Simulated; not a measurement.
Recipe of this trial structure of TiMoC2: random cell by space group and Wyckoff sites (P3m1, No. 156). The dimensions are guesses.

```
Ti Mo C
1.0
     3.75594    0.00000    0.00000
    -1.87797    3.25274    0.00000
     0.00000    0.00000    4.73713
Ti Mo C
1 1 2
Direct
  0.66667 0.33333 0.23052
  0.00000 0.00000 0.33786
  0.00000 0.00000 0.79230
  0.00000 0.00000 0.02189
```

Level of theory: DFT PBE, scalar-relativistic, plane waves, PAW. Cutoff 420 eV, Gaussian smearing, Γ-centred meshes. Cell and atoms relax first on a coarse mesh and then on a finer one. In between, the cell is made exact in the group found at 0.06 Å. In metals the finer mesh still leaves noise of several meV/atom or more. The steps can't lower the symmetry of their start. No spin polarisation in the relaxation; trial moments died out in a coarse test.

A guess keeps its type if space group and coordination stay and the shape of the cell changes little (axis ratios within about 15 %, angles within 6°); the volume may change.

Problem. Does it keep its structure type, or change into something else?

Solution. It doesn't keep its type. The symmetry goes from P3m1 (No. 156) to P-6m2 (No. 187). The volume per atom shrinks by 7.2 %, from 14.5 to 13.4 Å³. The shortest distance goes from 1.09 Å (C–C) to 1.40 Å (C–C). Counting neighbours within 15 % of an atom's shortest distance, the start has C 1, Mo 1, Ti 6 and the end C 1, Mo 2, Ti 6. In detail, at the end Ti has 6 C at 2.09 Å and 6 Mo at 3.32 Å; Mo is surrounded by 2 C at 1.98 Å and 6 Ti at 3.32 Å; around C lie 1 C at 1.40 Å, 1 Mo at 1.98 Å and 3 Ti at 2.09 Å.

```cif
data_structure
_symmetry_space_group_name_H-M 'P-6m2'
_symmetry_Int_Tables_number 187
_cell_length_a 3.4045
_cell_length_b 3.4045
_cell_length_c 5.3514
_cell_angle_alpha 90.000
_cell_angle_beta 90.000
_cell_angle_gamma 120.000
_cell_volume 53.72
loop_
_atom_site_label
_atom_site_type_symbol
_atom_site_symmetry_multiplicity
_atom_site_Wyckoff_symbol
_atom_site_fract_x
_atom_site_fract_y
_atom_site_fract_z
_atom_site_occupancy
Ti1 Ti 1 f 0.66667 0.33333 0.50000 1
Mo1 Mo 1 a 0.00000 0.00000 0.00000 1
C1 C 2 g 0.00000 0.00000 0.36947 1
```

The last run used an 18×18×10 mesh (in the run's order of axes) for its 4-atom cell and Gaussian smearing of 0.10 eV. Symmetry constrained the relaxation, so the result can be a saddle point. Another cell of TiMoC2 relaxed alike, in R-3m (a Materials Project cell), lies 0.75 eV/atom lower, so this cell isn't the stable form at this level.

Wall-clock times with 4 atoms in the input, where recorded: PBE single point (2 runs), 6.6 to 18 s each; PBE cell relaxation (3 runs), 1.8 to 6.1 min each. They ran on one thread of Intel Xeon at 2.5 GHz (Skylake/Cascade Lake). Launch command: `dft run input.yaml --threads 1 --pin off --max-ram 2560MiB --backend cpu --events-out ev --progress --plain --runs-dir out`. The times give a sense of scale, and aren't a controlled comparison. The hosts were shared with other jobs. The program was a development build.
